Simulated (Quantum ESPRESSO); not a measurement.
Field gradients of RbCaBr3 from the PAW reconstruction of the field gradient on a scalar-relativistic PBE ground state (a modified build of Quantum ESPRESSO, JTH datasets), 20 Ha, k-mesh 4×4×4 through Γ:

```xyz
5
Lattice="5.7080 0.0000 0.0000 0.0000 5.7080 0.0000 0.0000 0.0000 5.7941" Properties=species:S:1:pos:R:3 pbc="T T T"
Rb     2.8540     2.8540     2.8970
Ca     0.0000     0.0000     0.0000
Br     2.8540     0.0000     0.0000
Br     0.0000     2.8540     0.0000
Br     0.0000     0.0000     2.8970
```
The cell was made here from a computed Materials Project entry: strained by +1 % along the cube axis and by -0.5 % across it, atoms relaxed (PBE without dispersion, pw.x of Quantum ESPRESSO, symmetry kept). The parent is RbCaBr3 in Pm-3m; whether this form has been observed was not checked. Stability against distortions was not tested.

Vzz is the sum of three terms, each taken along its main axis: the smooth valence density, the ions (nucleus and frozen core) with the augmentation charges of all other spheres, and the all-electron minus smooth density in the atom's own sphere. The split hangs on the datasets.  Cores are frozen. Against all-electron runs on small test molecules, this scheme's |Vzz| missed by −5 % on Br. Ca had no test against all-electron runs.

| site | smooth valence density | ions and other spheres | own sphere | Vzz (a.u.) |
|---|---|---|---|---|
| Ca (atom 2) | 0.010 | -0.010 | … | … |
| Br1 (atoms 3, 4) | -0.185 | 0.207 | … | … |
| Br2 (atom 5) | -0.172 | 0.195 | … | … |

Complete the blanks.


- Ca (atom 2), own sphere: 0.047
- Ca (atom 2), Vzz (a.u.): 0.047
- Br1 (atoms 3, 4), own sphere: 0.900
- Br1 (atoms 3, 4), Vzz (a.u.): 0.922
- Br2 (atom 5), own sphere: 0.941
- Br2 (atom 5), Vzz (a.u.): 0.964
